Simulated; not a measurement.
Relaxed-ion elastic tensor of Ag (simple hexagonal, P6/mmm) in GPa (Voigt order), PBEsol in a plane-wave PAW code; density 9.89 g/cm³, 18.11 Å³ per atom.

```tsv
	1	2	3	4	5	6
1	199	96.6	18.3	0.0	0.0	0.0
2	96.6	199	18.3	0.0	0.0	0.0
3	18.3	18.3	236	0.0	0.0	0.0
4	0.0	0.0	0.0	-16.5	0.0	0.0
5	0.0	0.0	0.0	0.0	-16.5	0.0
6	0.0	0.0	0.0	0.0	0.0	51.4
```

Problem. Is the crystal mechanically stable?

Solution. No: the smallest eigenvalue of C is -16.5 GPa.

The start of the workflow was typed in or built on a structure type; neither database checked (COD, Materials Project) lists it. It is not the phase usual at ambient conditions (space group No. 225). Symmetry was held in the PBEsol relaxation. At this level the phase is mechanically unstable. No spin polarisation was allowed. As this level gives no gap, shear constants depend on the k-mesh and smearing (Fermi–Dirac, 0.1 eV here).

Potentials: the earlier of the program's two PAW sets. The files were generated under PBE; for other functionals the program regenerates the frozen cores, and for LDA and PBEsol the local potential too.
